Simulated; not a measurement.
**CsAu (Pm-3m) at 3 levels of theory**

One geometry, relaxed with PBE; plane waves with PAW potentials, scalar-relativistic unless the row names spin-orbit coupling. No spin polarisation but for the spin–orbit row. Gaps are the least over mesh and band path; pressure is positive in compression.

```
Cs Au
1.0
     4.37305    0.00000    0.00000
     0.00000    4.37305    0.00000
     0.00000    0.00000    4.37305
Cs Au
1 1
Direct
  0.50000 0.50000 0.50000
  0.00000 0.00000 0.00000
```

| level | cutoff (eV) | k mesh | gap (eV) | pressure (GPa) |
| --- | --- | --- | --- | --- |
| PBE | 420 | 6×6×6 | 1.08 | 0.0 |
| r2SCAN | 500 | 6×6×6 | 1.40 | -0.8 |
| PBE with spin-orbit coupling | 420 | 6×6×6 | 1.06 | -0.1 |

Spin-orbit coupling matters for the bands of heavy elements and enters only rows that name it.

The cell was relaxed from a distorted copy of a database structure.

Run times: 4 of the runs behind this (inputs of 2 atoms) needed 2.8 to 10 s of wall time each, on one thread of AMD EPYC 9R45 (Zen 5). The hosts were shared with other jobs. The program was a development build.
